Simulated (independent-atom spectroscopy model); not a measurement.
**Nb₄AlC₃: X-ray fluorescence**

Material: Nb₄AlC₃, density 6.849 g/cm³ (from a DFT-relaxed cell). Calculated with the Sherman equation for a thick sample under monochromatic light: primary fluorescence only, ideal detector. Only a fixed set of main lines is modelled (Kα, Kβ; from Sc Lℓ, Lη, Lα, Lβ1-4,6,15, Lγ1-3; from Gd Mα and Mβ, which are rough), and Siegbahn partners within 80 eV are merged at their weighted mean. Lines under 1 keV or 0.3 % are left out.

Input settings:

```yaml
task: "xrf"
elements: ["Nb", "Al", "C"]
counts: [4, 1, 3]
density: 6.849   # g/cm^3
photon_energy: 15.0   # keV
incidence_angle: 90   # deg
take_off_angle: 30   # deg
```

Conditions: 15 keV photons, incidence 90°, take-off 30° from the surface.

| energy (keV) | assignment | relative intensity | depth (μm) |
| --- | --- | --- | --- |
| 1.487 | Al Kα1,2 | 2.1 | 0.44 |
| 1.902 | Nb Lℓ | 2.8 | 0.69 |
| 1.996 | Nb Lη | 0.85 | 0.78 |
| 2.166 | Nb Lα1,2 | 100.0 | 0.95 |
| 2.257 | Nb Lβ1 | 36.9 | 1.0 |
| 2.312 | Nb Lβ6 | 0.75 | 1.1 |
| 2.329 | Nb Lβ3,4 | 23.0 | 1.1 |
| 2.367 | Nb Lβ2,15 | 3.0 | 1.2 |
| 2.462 | Nb Lγ1 | 0.36 | 0.41 |
| 2.664 | Nb Lγ2,3 | 1.1 | 0.37 |

The depth is the 1/e sampling depth of each line in this geometry.

Task: How do the shares of the listed intensity compare with the atomic fractions?

Result: Nb: 98.8 % of the intensity, 50.0 % of the atoms; Al: 1.2 % of the intensity, 12.5 % of the atoms. Excitation, fluorescence yield and absorption in the matrix differ from line to line. No peak is listed for C (not excited, outside the range or under the cut).
